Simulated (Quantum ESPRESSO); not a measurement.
# Band energies of SrAlGeH

```
CELL_PARAMETERS angstrom
      4.23228     0.00000     0.00000
     -2.11614     3.66526     0.00000
      0.00000     0.00000     4.82418
ATOMIC_POSITIONS crystal
  H  0.00000 0.00000 0.09898
  Al 0.00000 0.00000 0.46266
  Ge 0.66667 0.33333 0.56193
  Sr 0.33333 0.66667 0.00563
```

PBE (stringent potentials; Quantum ESPRESSO, PseudoDojo norm-conserving, 124 Ry, without SOC); path ΓMKΓALHA,LM,KH; energies in eV from the valence-band maximum.

| k (1/Å) | point | band 14 | band 15 | band 16 | band 17 | band 18 | band 19 | band 20 | band 21 |
|---|---|---|---|---|---|---|---|---|---|
| 0.00 | Γ | -10.03 | -4.61 | -1.40 | -0.73 | -0.73 | 1.30 | 3.13 | 3.13 |
| 0.54 |  | -9.05 | -5.55 | -2.85 | -1.36 | -0.99 | 1.09 | 2.54 | 3.28 |
| 0.86 | M | -8.23 | -6.52 | -3.21 | -1.58 | -0.71 | 0.66 | 2.36 | 2.97 |
| 1.10 |  | -8.11 | -6.43 | -3.37 | -2.40 | -0.68 | 1.15 | 2.50 | 3.25 |
| 1.35 | K | -7.93 | -6.39 | -3.78 | -2.64 | -0.71 | 1.08 | 2.91 | 3.89 |
| 1.68 |  | -8.62 | -5.86 | -3.04 | -2.43 | -0.81 | 1.67 | 2.39 | 3.15 |
| 2.23 |  | -9.98 | -4.64 | -1.38 | -1.01 | -0.78 | 1.60 | 2.88 | 3.18 |
| 2.34 | Γ | -10.03 | -4.61 | -1.40 | -0.73 | -0.73 | 1.30 | 3.13 | 3.13 |
| 2.78 |  | -9.56 | -5.76 | -0.42 | -0.42 | -0.40 | 1.69 | 2.02 | 2.02 |
| 2.99 | A | -9.37 | -6.12 | -0.29 | -0.29 | 0.00 | 1.55 | 1.83 | 1.83 |
| 3.31 |  | -9.14 | -5.80 | -2.44 | -1.05 | -0.73 | 1.64 | 2.84 | 3.15 |
| 3.85 | L | -8.30 | -5.81 | -4.19 | -1.94 | -1.61 | 1.38 | 3.51 | 4.90 |
| 4.34 | H | -8.00 | -6.11 | -4.00 | -3.00 | -1.28 | 2.33 | 4.03 | 5.15 |
| 4.84 |  | -8.84 | -5.55 | -3.47 | -1.92 | -1.11 | 2.30 | 3.43 | 3.55 |
| 5.33 | A | -9.37 | -6.12 | -0.29 | -0.29 | 0.00 | 1.55 | 1.83 | 1.83 |
| 5.33 | L | -8.30 | -5.81 | -4.19 | -1.94 | -1.61 | 1.38 | 3.51 | 4.90 |
| 5.71 |  | -8.25 | -6.30 | -3.55 | -1.73 | -1.04 | 0.66 | 2.77 | 3.72 |
| 5.99 | M | -8.23 | -6.52 | -3.21 | -1.58 | -0.71 | 0.66 | 2.36 | 2.97 |
| 5.99 | K | -7.93 | -6.39 | -3.78 | -2.64 | -0.71 | 1.08 | 2.91 | 3.89 |
| 6.09 |  | -7.94 | -6.38 | -3.73 | -2.76 | -0.76 | 1.29 | 3.04 | 3.94 |
| 6.64 | H | -8.00 | -6.11 | -4.00 | -3.00 | -1.28 | 2.33 | 4.03 | 5.15 |

The PBE gap is 0.58 eV; at least one edge lies off the plotted path, at a point of the SCF mesh. The smallest direct gap is 1.36 eV.

Spin-orbit splittings are left out.

Geometry relaxed with PBEsol.

The structure is a Materials Project entry; no match was found in the copy of COD used, and its stability was not checked.
